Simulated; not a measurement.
## Structures of Ti2Ge: which is lowest?

Plane-wave DFT with scalar-relativistic PAW potentials, cutoff 420 eV, Γ-centred meshes chosen by cell and gap, Gaussian smearing with energies taken to zero width. Every cell was relaxed (cell and atoms) in a run of its own, within the symmetry of its start. Functional: PBE.

Relaxed structures (starts from databases or built by putting these elements on another compound's sites):
A. Fm-3m, 3 atoms in the computed cell, a = 6.045 Å; sites (symmetry × multiplicity) Ti -43m × 8, Ge m-3m × 4; start: built
B. R-3m, 3 atoms in the computed cell, a = 3.618 Å, c = 14.511 Å; sites (symmetry × multiplicity) Ti 3m × 6, Ge -3m × 3; start: built
C. P6/mmm, 3 atoms in the computed cell, a = 4.493 Å, c = 2.712 Å; sites (symmetry × multiplicity) Ti -6m2 × 2, Ge 6/mmm × 1; start: built

Task: Rank them by energy. Could pressure change the order?

Result:
| structure | group | E − E(lowest) (meV/atom) | V (Å³/atom) | gap on mesh (eV) |
| --- | --- | --- | --- | --- |
| A | Fm-3m | 0.0 | 18.41 | 0.00 |
| B | R-3m | 145 | 18.28 | 0.00 |
| C | P6/mmm | 161 | 15.80 | 0.00 |

A is lowest, 145 meV/atom under B. C is denser by 2.61 Å³/atom, so pressure favours it: ΔE/ΔV, with ΔE in eV and 1 eV/Å³ = 160.2 GPa, gives about 10 GPa for equal enthalpy if both cells were rigid, a rough figure since the two compress differently. Other structures may lie lower than all of these, and vibrations aren't counted.

Timing: 3 timed runs behind this (PBE cell relaxation; inputs of 3 atoms) took 15 s to 2.8 min of wall time each, on one thread of Intel Xeon Platinum 8259CL (Skylake/Cascade Lake) or Intel Xeon Platinum 8375C (Ice Lake), where recorded. Some hosts were shared with other jobs. The program was a development build.
